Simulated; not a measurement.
# Elastic constants of ScPd: input and output

Method: DFT PBEsol, scalar-relativistic, plane waves, PAW.

Launched with:
```bash
dft run input.yaml --threads 1 --pin off --max-ram 3072MiB --backend cpu --events-out ev --progress --plain --runs-dir out
```

Input (bare energies are in eV):
```yaml
crystal:
  lattice:
    - [3.2678601055, 0.0, 0.0]
    - [0.0, 3.2678601055, 0.0]
    - [0.0, 0.0, 3.2678601055]
  atoms:
    - { symbol: Sc, position: [0.5, 0.5, 0.5] }
    - { symbol: Pd, position: [0.0, 0.0, 0.0] }
basis:
  ecutwfc: 420
kpoints:
  mp_grid: { grid: [12, 12, 12] }
hamiltonian:
  xc: pbesol
scf:
  occupations: { method: fermi_dirac, width: 0.15 }
output:
  forces: true
  stress: true
  eigenvalues: true
elastic:
  mode: relaxed_ion
  amplitude: 0.005
```

From the output:
```
--- Elastic constants: 2 strain directions × 4 members + reference (group order 48) ---
  dense FFT box of the reference and of every strained cell: 24×24×24
  strains applied: 11, 23; error gains: componentwise 1.00 (the most a stress slope's error grows in a printed constant), spectral 1.73 (1 for all six strains in a standard setting)
  C = ∂σ_k/∂η_j (tension-positive GPa; Voigt order 11 22 33 23 13 12):
       159.659    104.389    104.389     -0.000     -0.000     -0.000
       104.389    159.659    104.389     -0.000     -0.000     -0.000
       104.389    104.389    159.659     -0.000     -0.000     -0.000
         0.000     -0.000      0.000     47.491     -0.000      0.000
         0.000     -0.000     -0.000      0.000     47.491      0.000
        -0.000      0.000     -0.000      0.000      0.000     47.491
  reference stress σ⁰ (GPa):     -0.004     -0.004     -0.004     -0.000     -0.000     -0.000
  C* (energy form; C + prestress term) asymmetry max|C*_kj − C*_jk| = 1.421e-14 GPa — a small one proves nothing (zero by symmetry where the batch's group is 432, −43m or m−3m); a large one is finite-difference/SCF noise where every solve ...
  moduli (Voigt/Reuss/Hill, GPa): K = 122.81/122.81/122.81   G = 39.55/36.89/38.22   E = 103.88   ν = 0.359
  mechanically stable: yes (min eigenvalue of sym C = 47.49 GPa)
  strain η (Voigt 11):  stress-route row diagonal C_11 = 159.66 GPa, energy-path curvature d²(F+E_count+ΔE)/dδ²/Ω₀ = 159.69 GPa
    cells at ±δ against ±2δ: C11 159.63 and 159.54 GPa, apart by 0.06 % of the column's largest entry
         δ    σ_11 (GPa) F (eV) n_scf n_hpsi n_pw
    -1.000e-2      -1.6161       -9019.8613133       9   72215    695   relax 0 steps, max|allowed force component| 3.12e-29 eV/Å
    -5.000e-3      -0.8065       -9019.8626329       4   58124    699   relax 0 steps, max|allowed force component| 9.66e-30 eV/Å
     5.000e-3       0.7898       -9019.8626434       4   55520    713   relax 0 steps, max|allowed force component| 0.00e0 eV/Å
     1.000e-2       1.5747       -9019.8613543       7   60099    717   relax 0 steps, max|allowed force component| 1.58e-30 eV/Å
  strain η (Voigt 23):  stress-route row diagonal C_44 = 47.49 GPa, energy-path curvature d²(F+E_count+ΔE)/dδ²/Ω₀ = 47.49 GPa
    cells at ±δ against ±2δ: C44 47.49 and 47.49 GPa, apart by 0.00 % of the column's largest entry
         δ    σ_23 (GPa) F (eV) n_scf n_hpsi n_pw
    -1.000e-2      -0.4749       -9019.8625546       7  102064    707   relax 0 steps, max|allowed force component| 8.18e-29 eV/Å
    -5.000e-3      -0.2375       -9019.8629441       3   79128    707   relax 0 steps, max|allowed force component| 1.18e-29 eV/Å
     5.000e-3       0.2375       -9019.8629441       3   78226    707   relax 0 steps, max|allowed force component| 3.16e-30 eV/Å
     1.000e-2       0.4749       -9019.8625546       6   86903    707   relax 0 steps, max|allowed force component| 1.63e-28 eV/Å
```

It took 54 s on 1 thread of Arm Neoverse V2, on a shared host, peak memory 0.48 GiB.

In a metal, frequencies and elastic constants depend on the k mesh and the smearing, soft modes and shear constants most.